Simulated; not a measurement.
DFT, LDA, all-electron LAPW, scalar-relativistic. This run: single point at the cell that PAW relaxed from the NiAs type at 110 GPa.

The cell comes from a relaxation on PAW files under the same functional, begun from a prototype that needn't be the stable phase.

Command: `dft run input.yaml --threads 2 --pin off --max-ram 5120MiB --backend cpu --events-out ev --progress --plain --runs-dir out` It took 29 s on 2 threads of Arm Neoverse V1 (shared host), peak memory 0.66 GiB.

```yaml
crystal:
  lattice:
    - [2.7458386368, 0.0, 0.0]
    - [-1.3729193184, 2.3779660141, 0.0]
    - [0.0, 0.0, 5.6685832764]
  atoms:
    - { symbol: V, position: [0.0, 0.0, 0.0] }
    - { symbol: V, position: [0.0, 0.0, 0.5] }
    - { symbol: S, position: [0.3333333333, 0.6666666667, 0.25] }
    - { symbol: S, position: [0.6666666667, 0.3333333333, 0.75] }
kpoints:
  mp_grid: { grid: [12, 12, 7] }
scf:
  occupations: { method: fermi_dirac, width: 0.1 }
hamiltonian:
  xc: lda
  pseudopotentials: { kind: all_electron, lapw: { basis_error: 0.0005 } }
output:
  forces: true
  stress: true
  eigenvalues: true
  populations: true
```

Output:

```
V: projections on atomic orbitals take those of the free atom 1s2 2s2 2p6 3s2 3p6 3d3 4s2, of charge +0.00 (hamiltonian.pseudopotentials.projection_atoms)
S: projections on atomic orbitals take those of the free atom 1s2 2s2 2p6 3s2 3p4, of charge +0.00 (hamiltonian.pseudopotentials.projection_atoms)
LAPW: plane waves up to 9.849 Å⁻¹, error target 5.0e-4 eV per atom; small_component_spin mean_spin; S in spheres of 0.976 Å, 14 of its electrons in bands, Dirac shells []; V in spheres of 1.151 Å, 19 of its electrons in bands, Dirac shells [] (how accurate: hamiltonian.pseudopotentials.lapw.basis_error, Limitations)
Engine: dft
Pseudopotentials: kind: all_electron
Pseudopotential: V, LAPW, valence charge 19, lapw/all_electron/scalar/gaussian/V, Koelling and Harmon's equation, gaussian nucleus
Pseudopotential: S, LAPW, valence charge 14, lapw/all_electron/scalar/gaussian/S, Koelling and Harmon's equation, gaussian nucleus
Functional definition: SPW92
  exchange = slater_x
  correlation = pw_c
Crystal: 4 atoms, lattice volume = 37.013 Å³
Basis set: ecut = 369.5979769186338 eV, 623 PW (Γ), exchange–correlation at level 2
Bands: 40, of which v1, the nominal top of the filled ones, is band 33 counted from 1 (32 counted from 0)
Symmetry: 24 space group operations
Space group: P63/mmc (ITA 194), of the structure as read, at distance tolerance 3.3e-5 Å
k-points: 76 of 1008
Non-local potential: V, projectors of the file, none
Non-local potential: S, projectors of the file, none
Initial density: superposition of atomic densities (chi_scale 0.1, normalization cell, long waves kept (reshape's long-wave potential 0.00 eV rms))
Initial wavefunctions: plane waves of lowest kinetic energy (no species holds an atomic orbital)
Functional: x = slater, c = lda
iter 1 solved again at ethr=6.67e-4 eV; its pass at ethr=1.00e-1 eV (dr2=4.40e-1 eV) is discarded
SCF iter   1: F=—  HF=-73222.177664 eV  |F-HF|=—  |Δ(HF+E_count)|=         —  Δρ=3.83e-2  dr2=4.41e-1  ethr=6.67e-4  ⟨swp⟩=2.5  Hψ=20152  notcnv=0
preconditioner: auto → Kerker (q_TF=auto, 3.004 Å⁻¹)  [metal: Δε(μ)=0.112 eV  Ē_g=10.064 eV  σ=0.100 eV  W_gap=0.27  n_scr=22 (ndim 8)  ℏωp=28.6 eV  f_vac=0.000  D(μ)=1.56/eV (n_scr^D=10)]
SCF iter   2: F=—  HF=-73222.042003 eV  |F-HF|=—  |Δ(HF+E_count)|=   1.36e-1  Δρ=2.66e-2  dr2=2.75e-1  ethr=6.67e-4  ⟨swp⟩=2.0  Hψ=9169  notcnv=0
SCF iter   3: F=—  HF=-73221.977158 eV  |F-HF|=—  |Δ(HF+E_count)|=   6.48e-2  Δρ=1.63e-2  dr2=8.92e-2  ethr=4.16e-4  ⟨swp⟩=2.0  Hψ=8688  notcnv=0
iter 4 solved again at ethr=1.22e-5 eV; its pass at ethr=1.35e-4 eV (dr2=8.03e-3 eV) is discarded
SCF iter   4: F=—  HF=-73221.934453 eV  |F-HF|=—  |Δ(HF+E_count)|=   4.27e-2  Δρ=4.62e-3  dr2=8.01e-3  ethr=1.22e-5  ⟨swp⟩=2.0  Hψ=15003  notcnv=0
SCF iter   5: F=—  HF=-73221.931369 eV  |F-HF|=—  |Δ(HF+E_count)|=         —  Δρ=1.21e-3  dr2=4.24e-4  ethr=1.21e-5  ⟨swp⟩=2.5  Hψ=8783  notcnv=0
the basis was enlarged: its passes take 422.8 KiB over the memory plan, 2 of 2 planned eigensolver slots
SCF iter   6: F=—  HF=-73221.931291 eV  |F-HF|=—  |Δ(HF+E_count)|=   7.77e-5  Δρ=3.12e-4  dr2=2.48e-5  ethr=6.43e-7  ⟨swp⟩=2.1  Hψ=8742  notcnv=0
SCF iter   7: F=—  HF=-73221.931289 eV  |F-HF|=—  |Δ(HF+E_count)|=   1.55e-6  Δρ=6.21e-5  dr2=7.98e-7  ethr=3.76e-8  ⟨swp⟩=2.0  Hψ=8736  notcnv=0
SCF iter   8: F=-73221.931289 eV  HF=-73221.931289 eV  |F-HF|=8.85e-8  |Δ(HF+E_count)|=   4.65e-7  Δρ=1.46e-5  dr2=8.49e-8  ethr=1.21e-9  ⟨swp⟩=2.5  Hψ=8778  notcnv=0
SCF 1 converged in 8 iterations: F = -73221.931289 eV  dr2 = 8.49e-8
SCF converged after 8 iterations
Free energy (F): -73221.931289 eV
Harris-Foulkes:  -73221.931289 eV  (|F-HF|=8.85e-8)
Internal energy: -73221.879012 eV  (E = F + TS)
E sigma→0 (E₀):  -73221.905150 eV
Entropy (-TS):   -0.052277 eV (-13.069 meV/atom)
Fermi energy:    24.285950 eV
--- Per-component energies (eV) ---
  E_band       = -7877.101439
  E_kinetic    = 73894.792413
  E_xc         = -3723.252542
  E_electrostatic = -143393.418882  (all electrons and nuclei)
  E_smearing   = -0.052277  (= −TS)
  E_closure    = 0.000000  (closes the sum)
  E_atoms      = -73192.684184  (free atoms, spherical and without spin; not in F)
  Σ components = -73221.931289   (vs F -73221.931289, Δ=0.00e0)
  Basis errors (estimates in eV, not in F): energy 2.0e-4 per atom: plane waves 1.7e-4 (9.5e-5 summed), levels above the bands 2.3e-25, relativity 1.0e-8, radial functions 2.1e-5, core shells 3.2e-7; eigenvalues (radial functions only) 1.0e-6; not estimated: angular momenta, meshes, grids; target (lapw.basis_error) 5.0e-4; muffin-tin radii S 0.976 Å, V 1.151 Å
--- Forces (eV/Å), atoms counted from 1 ---
  atom   1  V     -0.00000000     0.00000000    -0.00000000
  atom   2  V     -0.00000000     0.00000000     0.00000000
  atom   3  S      0.00000000    -0.00000000     0.00000000
  atom   4  S     -0.00000000     0.00000000     0.00000000
  max |Σ_I F_I| component: 4.63e-18 eV/Å
--- Stress (GPa, compression-positive) ---
      110.342890       0.000000      -0.000000
        0.000000     110.342890      -0.000000
       -0.000000      -0.000000     110.495549
  P = ⅓ Tr σ = 110.3938 GPa (1103.938 kbar)
--- Band table (eV; the first three rows and the last of 76) ---
  k-point 0: bands = ["-471.7877", "-471.7877", "-471.7544", "-471.7544", "-471.7544", "-471.7544", "-182.1861", "-182.1861", "-127.8698", "-127.8698", "-127.8698", "-127.8698", "-127.8503", "-127.8503", "-39.5936", "-39.5417", "-14.5268", "-13.9701", "-13.5371", "-13.5371", "-13.4940", "-13.4940", "4.9332", "7.5918", "13.5467", "19.1293", "19.2836", "19.2836", "20.4233", "22.3331", "22.3331", "22.7643", "22.7643", "24.0067", "24.0067", "24.9539", "24.9539", "25.2325", "29.7905", "30.1788"]
  k-point 1: bands = ["-471.7877", "-471.7877", "-471.7544", "-471.7544", "-471.7544", "-471.7544", "-182.1861", "-182.1861", "-127.8698", "-127.8698", "-127.8698", "-127.8698", "-127.8503", "-127.8503", "-39.5910", "-39.5442", "-14.5003", "-13.9989", "-13.5350", "-13.5350", "-13.4961", "-13.4961", "5.0336", "7.3993", "13.8195", "18.6162", "19.3672", "19.3672", "20.8553", "21.9310", "21.9310", "22.8340", "22.8340", "24.2348", "24.2348", "24.9296", "25.0989", "25.0989", "29.8900", "29.8900"]
  k-point 2: bands = ["-471.7877", "-471.7877", "-471.7544", "-471.7544", "-471.7544", "-471.7544", "-182.1861", "-182.1861", "-127.8698", "-127.8698", "-127.8698", "-127.8698", "-127.8503", "-127.8503", "-39.5839", "-39.5515", "-14.4256", "-14.0787", "-13.5290", "-13.5290", "-13.5021", "-13.5021", "5.3246", "6.9214", "14.5357", "17.6630", "19.6155", "19.6155", "21.2318", "21.2318", "21.6034", "23.0370", "23.0370", "24.1152", "24.1152", "24.2030", "25.8819", "25.8819", "29.1286", "29.1286"]
  k-point 75: bands = ["-471.7877", "-471.7877", "-471.7544", "-471.7544", "-471.7544", "-471.7544", "-182.1861", "-182.1861", "-127.8700", "-127.8700", "-127.8700", "-127.8700", "-127.8503", "-127.8503", "-39.4405", "-39.4307", "-14.0942", "-14.0453", "-14.0453", "-14.0209", "-14.0209", "-13.9990", "9.3873", "9.3873", "14.7708", "14.7708", "15.8319", "16.5096", "17.1173", "17.1173", "21.9976", "21.9976", "25.6565", "25.8158", "25.8569", "25.8569", "26.6325", "26.6325", "29.8828", "29.8828"]
--- Löwdin populations: 4 sites ---
  site symbol       q [e]
     0      V     22.9720
     1      V     22.9720
     2      S     15.7431
     3      S     15.7431
  spilling = 0.007305 (of n_electrons = 78.000000)
```

populations.tsv:

```
# site	symbol	l	j	q
# orbitals = lowdin
# n_electrons = 78.000000
# spilling = 0.007305
# projection_atom_V: 1s2 2s2 2p6 3s2 3p6 3d3 4s2
# projection_atom_S: 1s2 2s2 2p6 3s2 3p4
0	V	0_1S	-	1.999958
0	V	0_2S	-	1.997669
0	V	0_3S	-	1.944502
0	V	0_4S	-	0.471929
0	V	1_2P	-	5.999962
0	V	1_3P	-	5.986944
0	V	2_3D	-	4.571071
1	V	0_1S	-	1.999958
1	V	0_2S	-	1.997669
1	V	0_3S	-	1.944502
1	V	0_4S	-	0.471929
1	V	1_2P	-	5.999962
1	V	1_3P	-	5.986944
1	V	2_3D	-	4.571071
2	S	0_1S	-	1.999761
2	S	0_2S	-	1.985422
2	S	0_3S	-	1.526817
2	S	1_2P	-	5.997880
2	S	1_3P	-	4.233206
3	S	0_1S	-	1.999761
3	S	0_2S	-	1.985422
3	S	0_3S	-	1.526817
3	S	1_2P	-	5.997880
3	S	1_3P	-	4.233206
```

Next run (single point at the cell that PAW relaxed from the anti NiAs type at 110 GPa), as changes to the input before:

```diff
   lattice:
-    - [2.7458386368, 0.0, 0.0]
-    - [-1.3729193184, 2.3779660141, 0.0]
-    - [0.0, 0.0, 5.6685832764]
+    - [2.5993661462, 0.0, 0.0]
+    - [-1.2996830731, 2.2511171164, 0.0]
+    - [0.0, 0.0, 6.3089888882]
   atoms:
-    - { symbol: V, position: [0.0, 0.0, 0.0] }
-    - { symbol: V, position: [0.0, 0.0, 0.5] }
-    - { symbol: S, position: [0.3333333333, 0.6666666667, 0.25] }
-    - { symbol: S, position: [0.6666666667, 0.3333333333, 0.75] }
+    - { symbol: S, position: [0.0, 0.0, 0.0] }
+    - { symbol: S, position: [0.0, 0.0, 0.5] }
+    - { symbol: V, position: [0.3333333333, 0.6666666667, 0.25] }
+    - { symbol: V, position: [0.6666666667, 0.3333333333, 0.75] }
 kpoints:
```

Command: `dft run input.yaml --threads 2 --pin off --max-ram 5120MiB --backend cpu --events-out ev --progress --plain --runs-dir out` It took 30 s on 2 threads of Arm Neoverse V1, on a shared host, peak memory 0.65 GiB.

Results part of the output:

```
SCF 1 converged in 9 iterations: F = -73220.004765 eV  dr2 = 3.59e-9
SCF converged after 9 iterations
Free energy (F): -73220.004765 eV
Harris-Foulkes:  -73220.004765 eV  (|F-HF|=1.28e-9)
Internal energy: -73219.919608 eV  (E = F + TS)
E sigma→0 (E₀):  -73219.962186 eV
Entropy (-TS):   -0.085157 eV (-21.289 meV/atom)
Fermi energy:    23.950917 eV
--- Per-component energies (eV) ---
  E_band       = -7862.226902
  E_kinetic    = 73892.632539
  E_xc         = -3722.076370
  E_electrostatic = -143390.475777  (all electrons and nuclei)
  E_smearing   = -0.085157  (= −TS)
  E_closure    = 0.000000  (closes the sum)
  E_atoms      = -73192.684184  (free atoms, spherical and without spin; not in F)
  Σ components = -73220.004765   (vs F -73220.004765, Δ=0.00e0)
  Basis errors (estimates in eV, not in F): energy 1.8e-4 per atom: plane waves 1.6e-4 (8.6e-5 summed), levels above the bands 3.0e-27, relativity 8.4e-9, radial functions 2.2e-5, core shells 1.5e-7; eigenvalues (radial functions only) 1.0e-6; not estimated: angular momenta, meshes, grids; target (lapw.basis_error) 5.0e-4; muffin-tin radii S 0.995 Å, V 1.182 Å
--- Forces (eV/Å), atoms counted from 1 ---
  atom   1  S      0.00000000    -0.00000000    -0.00000000
  atom   2  S     -0.00000000     0.00000000    -0.00000000
  atom   3  V      0.00000000    -0.00000000     0.00000000
  atom   4  V      0.00000000     0.00000000     0.00000000
  max |Σ_I F_I| component: 1.85e-17 eV/Å
--- Stress (GPa, compression-positive) ---
      110.322579       0.000000       0.000000
        0.000000     110.322579       0.000000
        0.000000       0.000000     110.372324
  P = ⅓ Tr σ = 110.3392 GPa (1103.392 kbar)
--- Band table (eV; the first three rows and the last of 76) ---
  k-point 0: bands = ["-471.6118", "-471.6118", "-471.6118", "-471.6118", "-471.5953", "-471.5953", "-182.0435", "-182.0435", "-127.7289", "-127.7289", "-127.7289", "-127.7289", "-127.7028", "-127.7028", "-39.4287", "-39.4152", "-14.1407", "-13.8936", "-13.1562", "-13.1562", "-13.1508", "-13.1508", "4.5407", "6.5085", "13.5498", "18.9815", "19.3872", "21.7674", "21.7674", "22.8646", "23.0267", "23.0267", "23.1621", "23.1621", "24.1111", "24.1111", "28.4842", "28.4842", "28.5588", "28.5588"]
  k-point 1: bands = ["-471.6118", "-471.6118", "-471.6118", "-471.6118", "-471.5953", "-471.5953", "-182.0435", "-182.0435", "-127.7289", "-127.7289", "-127.7289", "-127.7289", "-127.7028", "-127.7027", "-39.4281", "-39.4158", "-14.1288", "-13.9062", "-13.1560", "-13.1560", "-13.1511", "-13.1511", "4.6188", "6.3799", "13.7539", "18.1448", "20.1529", "21.7845", "21.7845", "22.7082", "22.7082", "22.7948", "23.5053", "23.5053", "24.1465", "24.1465", "28.3992", "28.3992", "28.4487", "28.4487"]
  k-point 2: bands = ["-471.6118", "-471.6118", "-471.6118", "-471.6118", "-471.5953", "-471.5953", "-182.0435", "-182.0435", "-127.7289", "-127.7289", "-127.7289", "-127.7289", "-127.7028", "-127.7028", "-39.4262", "-39.4177", "-14.0952", "-13.9412", "-13.1552", "-13.1552", "-13.1518", "-13.1518", "4.8446", "6.0463", "14.3146", "17.1069", "20.9810", "21.8422", "21.8422", "22.3865", "22.3865", "22.5802", "23.8782", "23.8782", "24.2219", "24.2219", "28.2031", "28.2031", "28.2125", "28.2125"]
  k-point 75: bands = ["-471.6118", "-471.6118", "-471.6118", "-471.6118", "-471.5953", "-471.5953", "-182.0434", "-182.0434", "-127.7294", "-127.7294", "-127.7294", "-127.7294", "-127.7027", "-127.7027", "-39.1932", "-39.1932", "-13.9565", "-13.9465", "-13.8729", "-13.8729", "-13.7090", "-13.7090", "10.0695", "10.1892", "14.4905", "14.4905", "16.1803", "16.1803", "17.2293", "17.3359", "22.9447", "22.9447", "23.6770", "23.6770", "25.4820", "26.0932", "27.5379", "27.5379", "29.7274", "30.2024"]
--- Löwdin populations: 4 sites ---
  site symbol       q [e]
     0      S     15.7998
     1      S     15.7998
     2      V     22.9445
     3      V     22.9445
  spilling = 0.006557 (of n_electrons = 78.000000)
```
